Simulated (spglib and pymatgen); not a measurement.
```yaml
crystal:
  lattice:
    - [-2.18325, 2.18325, 5.48400]
    - [2.18325, -2.18325, 5.48400]
    - [2.18325, 2.18325, -5.48400]
  atoms:
    - { symbol: La, position: [0.00000, 0.00000, 0.00000] }
    - { symbol: Ag, position: [0.75000, 0.25000, 0.50000] }
    - { symbol: Ag, position: [0.25000, 0.75000, 0.50000] }
    - { symbol: Ge, position: [0.38814, 0.38814, 0.00000] }
    - { symbol: Ge, position: [0.61186, 0.61186, 0.00000] }
```

**Question.** Give the reciprocal lattice vectors (with 2π) and the volume of the Brillouin zone.

**Answer.** rows in 1/Å:
```
0.0000  1.4389  0.5729
1.4389  0.0000  0.5729
1.4389  1.4389  0.0000
```

Zone volume 2.372 Å⁻³.

**Question.** Reduce the Γ-centred 14×14×14 Monkhorst–Pack mesh by symmetry and time reversal: how many points are left?

**Answer.** 244 of 2744.

**Question.** Which high-symmetry points and path would a band plot use?

**Answer.** One answer among several that fit: the path of Hinuma et al. (seekpath, lattice type tI2): Γ–X, X–P, P–N, N–Γ, Γ–M, M–S, S_0–Γ, X–R, G–M.

```csv
point,k1,k2,k3
Γ,0.0000,0.0000,0.0000
X,0.0000,0.0000,0.5000
P,0.2500,0.2500,0.2500
N,0.0000,0.5000,0.0000
M,0.5000,0.5000,-0.5000
S,0.2896,0.7104,-0.2896
S_0,-0.2896,0.2896,0.2896
R,-0.0792,0.0792,0.5000
G,0.5000,0.5000,-0.0792
```

Structure: Materials Project mp-1207066, relaxed with DFT. (spglib and pymatgen; tolerance 0.01 Å.)
